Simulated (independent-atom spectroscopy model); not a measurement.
Peak areas are calculated for a homogeneous solid (computed cross sections, dipole angular factors, TPP-2M paths, tabulated binding energies of the elements, no chemical shifts). The TPP-2M gap parameter is 0.6 eV. At this photon energy non-dipole terms are ignored and TPP-2M is extrapolated. Listed are full shells bound by more than 14 eV, with kinetic energy above 150 eV and area above 1 % of the strongest (a doublet is listed only if both partners pass the cuts on binding and kinetic energy, and then whole if its stronger partner passes 1 %); Auger lines and the 2s levels of N, O and F are left out, and shallow levels are bands in real solids. Conditions: photon energy 5414.7 eV, 54.7° between source and analyser; density 4.57 g/cm³.

Problem. Every element of the compound shows at least one peak. Which elements are present, and in what ratio?

| binding energy (eV) | relative intensity |
| --- | --- |
| 37.2 | 10.1 |
| 66.3 | 15.2 |
| 512.1 | 50.6 |
| 519.8 | 26.7 |
| 532.0 | 61.6 |
| 626.7 | 100.0 |

In this model the signal per atom, relative to the largest, is 1.00 for the peak at 626.7, 0.308 for the peak at 532.0.

Solution. VO₂. Assignments: 37.2 V 3p, 66.3 V 3s, 512.1 V 2p3/2, 519.8 V 2p1/2, 532.0 O 1s, 626.7 V 2s. Intensity over signal per atom gives V 100.0/1.00 ≈ 100, O 61.6/0.308 ≈ 200, in the ratio 1 : 2.
